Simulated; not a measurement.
# CaMg: what symmetry allows forces and stress to be

```yaml
crystal:
  lattice:
    - [3.67408, 0.00000, 0.00000]
    - [-1.83704, 3.18185, 0.00000]
    - [0.00000, 0.00000, 10.43193]
  atoms:
    - { symbol: Ca, position: [0.66667, 0.33333, 0.62745] }
    - { symbol: Ca, position: [0.33333, 0.66667, 0.35746] }
    - { symbol: Mg, position: [0.33333, 0.66667, 0.90812] }
    - { symbol: Mg, position: [0.66667, 0.33333, 0.10698] }
```

Level of theory: DFT PBEsol, scalar-relativistic, plane waves, PAW.

Settings: cutoff 420 eV, Γ-centred mesh 12×12×4 on the computed 4-atom cell, Gaussian smearing of 0.10 eV; no spin polarisation.

This distorted cell has space group P3m1, with 6 operations.

Question: Without a calculation: in which directions can each atom feel a force?

Answer: A force must be left unchanged by every operation that keeps its atom in place, so it lies in the space that those operations leave fixed. Atoms that the group maps onto each other feel forces of one size.
```csv
atom,site symmetry,operations at the site,equivalent to atom,allowed force (Cartesian)
Ca1,3m.,6,1,"along (0.00, 0.00, 1.00)"
Ca2,3m.,6,2,"along (0.00, 0.00, 1.00)"
Mg3,3m.,6,3,"along (0.00, 0.00, 1.00)"
Mg4,3m.,6,4,"along (0.00, 0.00, 1.00)"
```

That leaves 4 independent force components of 12, tied by 1 condition that the forces sum to zero, so 3 remain. A relaxation in this cell that keeps the symmetry moves the atoms in these directions alone.

Question: And the stress tensor?

Answer: It must be invariant under the point group, which leaves 2 independent components: yz, xz, xy vanish; xx = yy.

Question: Do the computed values obey this?

Answer: Yes. Forces (eV/Å):
```
Ca1  0.000  0.000  0.750
Ca2  0.000  0.000 -0.396
Mg3  0.000  0.000 -0.691
Mg4  0.000  0.000  0.337
```

Stress (GPa, compression positive, xx yy zz yz xz xy): 0.73 0.73 3.38 0.00 0.00 0.00. The program imposes the same operations on density, forces and stress, so this confirms the analysis and is no independent test of the calculation.

The PBEsol single point behind this (4 atoms in its input) took 35 s (wall time) on one thread (processor not recorded). The program was a development build.
